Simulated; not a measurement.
Input:

MgIn$_{2}$O$_{4}$:
```xyz
14
Lattice="0.0000 4.4754 4.4754 4.4754 0.0000 4.4754 4.4754 4.4754 0.0000" Properties=species:S:1:pos:R:3 pbc="T T T"
In     5.5943     5.5943     5.5943
In     5.5943     3.3566     3.3566
In     3.3566     5.5943     3.3566
In     3.3566     3.3566     5.5943
Mg     2.2377     2.2377     2.2377
Mg     0.0000     0.0000     0.0000
O      7.7776     7.7776     7.7776
O      7.7776     5.6487     5.6487
O      5.6487     7.7776     5.6487
O      5.6487     5.6487     7.7776
O      3.4110     3.4110     3.4110
O      3.4110     5.5399     5.5399
O      5.5399     3.4110     5.5399
O      5.5399     5.5399     3.4110
```

This is the PBEsol-relaxed structure.

**Question.** All from the unnamed program at the PBEsol level (PAW), unless another level is named. Give the hole effective mass with spin–orbit coupling, band 2 of 3 at the edge.

**Answer.** 0.96 along [100], 1.1 along [110], 1.1 along [111] (mₑ).

**Question.** What about the electron effective mass with spin–orbit coupling?

**Answer.** 0.25 mₑ (isotropic).

**Question.** Predict the valence-band maximum.

**Answer.** at Γ.

Space group Fd-3m (spinel). A made-up cell: these elements were put on the sites of a structure type; the Crystallography Open Database copy checked does not list it. Whether it is the stable phase at ambient conditions was not checked. The PBEsol relaxation kept the symmetry of its start; its stability against distortions is not shown here. Spin–orbit coupling is left out wherever it is not named.

Potentials: the earlier of the program's two PAW sets. The files were generated under PBE; for other functionals the program regenerates the frozen cores, and for LDA and PBEsol the local potential too.

Edges and masses are those of Kohn–Sham bands, whose gap is no quasiparticle gap.
